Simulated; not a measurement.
Question: Each is relaxed and computed with plane-wave PAW PBEsol. Which is the only metal?
(A) NiBr2, R-3m (Ni on 3a, Br on 6c)
(B) B4C, R-3m (B on 18h, B on 18h, C on 6c, C on 3b)
(C) SiC, P6_422 (Si on 3c, C on 3d)
(D) Ti2C, R-3m (Ti on 6c, C on 3b)

Answer: D, Ti2C, R-3m (Ti on 6c, C on 3b). Ti2C: metal; B4C: gap 1.46 eV (indirect); SiC: gap 0.77 eV (indirect); NiBr2: gap 0.63 eV (indirect). Spin orders computed, not proven ground states: NiBr2, R-3m (Ni on 3a, Br on 6c) antiferromagnetic. Typed or built starts, not in the databases checked: SiC, P6_422 (Si on 3c, C on 3d). Not the usual ambient phase: SiC, P6_422 (Si on 3c, C on 3d). Standing as an ambient phase not checked: Ti2C, R-3m (Ti on 6c, C on 3b); B4C, R-3m (B on 18h, B on 18h, C on 6c, C on 3b); NiBr2, R-3m (Ni on 3a, Br on 6c). Weakly bound layers, chains or molecules computed without a dispersion correction, so cells and soft constants are ill determined: NiBr2, R-3m (Ni on 3a, Br on 6c). All cells were relaxed under the symmetry of their starts (and spin orders); stability against distortions was not tested throughout. Rows with no word on spin ran without spin polarisation. Spin–orbit coupling is left out wherever it is not named.

Potentials: the later of the program's two PAW sets.
